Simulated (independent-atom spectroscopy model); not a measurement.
## Electron backscattering and penetration of Tb₆FeBi₂

Material: Tb₆FeBi₂, density 9.316 g/cm³ (from a DFT-relaxed cell). Monte Carlo simulation with 6000 electron tracks, free-atom Dirac elastic cross sections and the Joy-Luo stopping power; no straggling, secondaries or channelling.

Input settings:

```yaml
task: "sem"
elements: ["Tb", "Fe", "Bi"]
counts: [6, 1, 2]
density: 9.316   # g/cm^3
beam_energy: [2, 7, 10]   # keV
tilt: 0   # deg
```

Beam tilt 0° from the normal.

| beam (keV) | backscatter coefficient | mean exit energy / beam energy | depth holding 99 % of tracks (nm) | median deposition depth (nm) | radius holding 90 % of exits (nm) |
| --- | --- | --- | --- | --- | --- |
| 2 | 0.42 | 0.73 | 42 | 11 | 17 |
| 7 | 0.44 | 0.75 | 220 | 62 | 110 |
| 10 | 0.45 | 0.76 | 370 | 110 | 180 |

Run: 0.58 s of CPU time on 1 thread of Intel(R) Xeon(R) Processor @ 2.60GHz (shared host), peak memory 0.87 GiB.
